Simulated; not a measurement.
**Question.** Sb$_{2}$Os in space group Pnnm (No. 58; Sb on 4g, Os on 2a) is relaxed with DFT-PBE with PAW potentials. What lattice parameters of the conventional cell result?

**Answer.** a = 6.014 Å, b = 6.764 Å, c = 3.254 Å.

**Question.** Give the free coordinates with the occupied sites.

**Answer.** In one choice of origin and axes:

```csv
atom,site,symmetry,x,y,z
Sb,4g,..m,0.1816,0.3579,0.0000
Os,2a,..2/m,0.0000,0.0000,0.0000
```

**Question.** Is it a metal or does it have a gap at this level?

**Answer.** A gap of 0.35 eV, indirect.

The workflow started from a Materials Project entry (that database holds measured and hypothetical structures alike); the Crystallography Open Database files this formula in space group No. 58, but the cells were not matched. Its standing as an ambient phase is unchecked. The cell was relaxed with PBE under the symmetry of its start; its stability against distortions is not shown here. The run is not spin-polarised. Scalar-relativistic: spin–orbit coupling is off unless named, which matters more the heavier the elements.

Potentials: the later of the program's two PAW sets.
